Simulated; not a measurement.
MoSe$_{2}$:
```yaml
crystal:
  lattice:
    - [3.27706, 0.00000, 0.00000]
    - [-1.63853, 2.83801, 0.00000]
    - [0.00000, 0.00000, 12.73290]
  atoms:
    - { symbol: Mo, position: [0.66667, 0.33333, 0.25000] }
    - { symbol: Mo, position: [0.33333, 0.66667, 0.75000] }
    - { symbol: Se, position: [0.33333, 0.66667, 0.38147] }
    - { symbol: Se, position: [0.66667, 0.33333, 0.61853] }
    - { symbol: Se, position: [0.66667, 0.33333, 0.88147] }
    - { symbol: Se, position: [0.33333, 0.66667, 0.11853] }
```

Relaxed with PBE+D3(BJ).

Task: Give charges and volumes of the independent atoms from Bader basins, plane-wave PAW PBE+D3(BJ).

Result: 

```
atom  Bader charge (e)  Bader volume (Å³)
----  ----------------  -----------------
Mo1              +0.96               13.9
Se3              -0.48               22.6
```

Space group P6_3/mmc. The cell was relaxed with PBE+D3(BJ) under the symmetry of its start; phonons on a q-mesh show no instability. The run is not spin-polarised.

Potentials: the later of the program's two PAW sets.
